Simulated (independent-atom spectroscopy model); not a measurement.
Calculated for a thin film: kinematic factor at the mean atomic weight, Rutherford cross section in the laboratory frame with L'Ecuyer screening, area = atoms × cross section. Energy loss, isotope splitting and nuclear resonances are left out, resolution is ideal, and atoms about as light as the ion give no peak. Conditions: 2 MeV ⁷Li ions, scattering angle 170°.

Q: Which composition gives this spectrum?

```csv
energy (keV),relative intensity
1340,100.0
1539,18.5
1662,67.0
```

In this model the signal per atom, relative to the largest, is 0.249 for the peak at 1340, 0.551 for the peak at 1539, 1.00 for the peak at 1662.

A. SmGaPd
B. SmGaPd₂
C. SmGa₂Pd₂
D. Sm₂Ga₁₂Pd

A: D. Assignments: 1340 Ga, 1539 Pd, 1662 Sm. Intensity over signal per atom gives Ga 100.0/0.249 ≈ 400, Pd 18.5/0.551 ≈ 33, Sm 67.0/1.00 ≈ 67, in the ratio 12 : 1 : 2.
